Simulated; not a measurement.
Gd:
```
Gd
1.0
    3.61903     0.00000     0.00000
   -1.80952     3.13417     0.00000
    0.00000     0.00000     5.79872
Gd
2
Cartesian
  0.00000   2.08945   2.89936
  1.80952   1.04472   0.00000
```
Starting moments (μB, in the order of the atoms Gd Gd): 7.5 -7.5.

Relaxed with PBE. Special points in fractions of this cell's reciprocal vectors: Γ (0.000, 0.000, 0.000); M (0.500, 0.000, 0.000); K (0.333, 0.333, 0.000); A (0.000, 0.000, 0.500); L (0.500, 0.000, 0.500); H (0.333, 0.333, 0.500).

Problem. List the band energies nearest the Fermi level at these points for the unnamed program at the PBE level (PAW).

Solution. In eV from the Fermi level; about four levels below and three above (degenerate sets whole), none deeper than 8.9 eV; points with the same levels are listed once.

| k | below | above |
|---|---|---|
| Γ ↑ | -4.52 -4.52 -4.51 -1.94 | 0.46 0.51 0.60 0.60 |
| M ↑ | -4.48 -1.81 -1.10 -0.94 | 0.32 0.55 0.61 |
| K ↑ | -0.87 -0.63 -0.21 -0.16 | 0.55 0.56 0.58 |
| A ↑ | -4.52 -4.52 -4.51 -3.43 -2.73 | 0.20 0.47 0.63 0.63 |
| L ↑ | -4.49 -1.91 -1.63 -0.27 | 0.40 0.50 0.61 |
| H ↑ | -0.51 -0.47 -0.45 -0.20 | 0.15 0.60 0.65 |

Space group P6_3/mmc (hcp (Mg type)). The cell was relaxed with PBE under the symmetry of its start, as lowered by the spin order. The final state is antiferromagnetic, chosen from 5 collinear starts compared on coarse meshes (ties went to the first, and starts can fall back to one state), not a proven ground state. Textbook magnetic order: ferromagnetic. Caveat: open 4f shells can settle in a state that is not the lowest. No Hubbard U is applied. Point labels and valley counts follow the cell and symmetry of the run, lower than the named group. Scalar-relativistic: spin–orbit coupling is off unless named, which matters more the heavier the elements.

Potentials: the later of the program's two PAW sets.
